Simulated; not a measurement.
### Question
CaGaN in space group P4/nmm (No. 129; Ca on 2c, Ga on 2c, N on 2c) is relaxed with PBE (plane waves, PAW). What lattice parameters of the conventional cell result?

### Answer
a = 3.590 Å, c = 7.564 Å.

### Question
Give the free coordinates with the occupied sites.

### Answer
In one choice of origin and axes:

| atom | site | symmetry | x | y | z |
|---|---|---|---|---|---|
| Ca | 2c | 4mm | 0.0000 | 0.5000 | 0.3515 |
| Ga | 2c | 4mm | 0.5000 | 0.0000 | 0.0833 |
| N | 2c | 4mm | 0.5000 | 0.0000 | 0.3295 |

### Question
Is it a metal or does it have a gap at this level?

### Answer
No gap at this level.

The workflow started from a Materials Project entry (that database holds measured and hypothetical structures alike); the Crystallography Open Database files this formula in space group No. 129, but the cells were not matched. Whether it is the stable phase at ambient conditions was not checked. The PBE relaxation kept the symmetry of its start; whether a distortion lowers the energy is not shown. Scalar-relativistic: spin–orbit coupling is off unless named, which matters more the heavier the elements.

Potentials: the later of the program's two PAW sets.
